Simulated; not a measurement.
The relaxed structure here is a generated cell of ZrS2: the first start was made by a random draw of sites in a space group, and the end was not matched to a known phase here, so it may be hypothetical. Known forms of ZrS2 include space group No. 164.

The end point of a relaxation of ZrS₂. Method: PBEsol (plane waves to 420 eV, PAW, scalar-relativistic).

```
CELL_PARAMETERS angstrom
      3.52971     0.00000     0.00000
      0.00000     3.52971     0.00000
      0.00000     0.00000     4.88439
ATOMIC_POSITIONS crystal
  S  0.50000 0.50000 0.00000
  S  0.00000 0.00000 0.00000
  Zr 0.00000 0.00000 0.50000
```

Task: Find the space group and the Wyckoff positions (tolerance 0.01 Å).

Result: Space group P4/mmm (No. 123); a = b = 3.5297 Å, c = 4.8844 Å, α = β = γ = 90.00°

```csv
atom,site,symmetry,x,y,z
S,1c,4/mmm,0.5000,0.5000,0.0000
S,1a,4/mmm,0.0000,0.0000,0.0000
Zr,1b,4/mmm,0.0000,0.0000,0.5000
```

Task: Give the shortest distances between elements (the closest pairs, up to four, under 3.6 Å).

Result: S–Zr 2.44 Å; S–S 2.50 Å; Zr–Zr 3.53 Å.

The volume per atom is 20.28 Å³. The band gap is no gap (metallic) and the density of states at the Fermi level comes out as about 0.90 states/eV/atom (0.05 eV Fermi–Dirac broadening, 13×13×10 k-mesh).

No spin polarisation in the result. A magnetic state may lie lower.

The run could not lose the symmetry of its start: the end is stationary, and may be a saddle point rather than a minimum.

All atoms sit on sites fixed by symmetry, so only the cell could relax.
